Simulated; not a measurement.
RbBr (rock salt, Fm-3m) under volume change, HSE06 (plane waves, PAW), scaled uniformly.

| V (Å³/atom) | E − E(relaxed) (meV/atom) | P (GPa) | gap on the k-mesh (eV) |
|---|---|---|---|
| 38.598 | 16.4 | 1.51 | 5.64 |
| 39.870 | 6.8 | 0.91 | 5.55 |
| 41.143 | 1.6 | 0.42 | 5.46 |
| 42.415 | 0.0 | 0.00 | 5.38 |
| 43.688 | 1.4 | -0.34 | 5.31 |
| 44.960 | 5.3 | -0.63 | 5.23 |
| 46.233 | 11.3 | -0.87 | 5.16 |

Question: What does a third-order Birch–Murnaghan fit give for V₀, B₀ and B′?

Answer: V₀ = 42.43 Å³/atom, B₀ = 12.6 GPa, B′ = 5.0.

Question: How does the gap respond to pressure near equilibrium?

Answer: dE_g/d ln V ≈ -2.6 eV, so dE_g/dP = −(dE_g/d ln V)/B₀ ≈ 210 meV/GPa (for the gap sampled on this mesh).

The HSE06 relaxation kept the symmetry of its start. Scalar-relativistic: spin–orbit coupling is off unless named, which matters more the heavier the elements.

Potentials: the later of the program's two PAW sets.
